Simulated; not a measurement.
Consider the following.

TaC:
```xyz
2
Lattice="0.0000 2.2312 2.2312 2.2312 0.0000 2.2312 2.2312 2.2312 0.0000" Properties=species:S:1:pos:R:3 pbc="T T T"
Ta     0.0000     0.0000     0.0000
C      2.2312     2.2312     2.2312
```

This is the r²SCAN-relaxed structure.

### Question
All from r²SCAN in a plane-wave PAW code, unless another level is named. Estimate the electronic character.

### Answer
metallic (no gap).

### Question
Predict the density of states at the Fermi level.

### Answer
0.30 states/eV per atom (mean over ±0.08 eV).

### Question
Give the formation energy from the elements (no fitted shifts).

### Answer
-67 kJ/mol of atoms.

### Question
Give the gap with spin–orbit coupling.

### Answer
none (metallic).

Space group Fm-3m (rock salt). The r²SCAN relaxation kept the symmetry of its start. No spin polarisation was allowed. The references are the lowest solids computed at this level, not always the standard phases. Spin–orbit coupling is left out wherever it is not named.

Potentials: the earlier of the program's two PAW sets. The files were generated under PBE; for other functionals the program regenerates the frozen cores, and for LDA and PBEsol the local potential too.
